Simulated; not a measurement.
The relaxed structure here is a generated cell of BePd: the first start was made by placing the elements on the sites of a structure type, and the end was not matched to a known phase here, so it may be hypothetical.

One stationary structure of BePd. Space group P6₃/mmc (No. 194). The atoms sit on the sites of the NiAs type, but the cell has relaxed to a much longer c and shorter a than that type has, so it is no longer a NiAs structure in its bonding. The numbers are results of PBE (plane waves to 420 eV, PAW, scalar-relativistic), not measurements.

```cif
data_Be2Pd2
_chemical_formula_sum 'Pd2 Be2'
_space_group_name_H-M_alt 'P 1'
_space_group_IT_number 1
_cell_length_a 2.84126
_cell_length_b 2.84126
_cell_length_c 6.87160
_cell_angle_alpha 90.000
_cell_angle_beta 90.000
_cell_angle_gamma 120.000
loop_
_space_group_symop_operation_xyz
  'x, y, z'
loop_
_atom_site_label
_atom_site_type_symbol
_atom_site_fract_x
_atom_site_fract_y
_atom_site_fract_z
_atom_site_occupancy
Pd1 Pd 0.00000 0.00000 0.00000 1
Pd2 Pd 0.00000 0.00000 0.50000 1
Be1 Be 0.33333 0.66667 0.25000 1
Be2 Be 0.66667 0.33333 0.75000 1
```

- Volume per atom: 12.01 Å³
- Density: 7.98 g/cm³
- Band gap: zero (metallic)
- Density of states at the Fermi level: about 0.31 states/eV/atom (0.05 eV Fermi–Dirac broadening, 19×19×7 k-mesh)
- Shortest distances: Be–Pd 2.38 Å; Be–Be 2.84 Å; Pd–Pd 2.84 Å
- k-mesh: 19×19×7

The run was done without spin polarisation.

The run could not lose the symmetry of its start: the end is stationary, and may be a saddle point rather than a minimum.

All atoms sit on sites fixed by symmetry, so only the cell could relax.
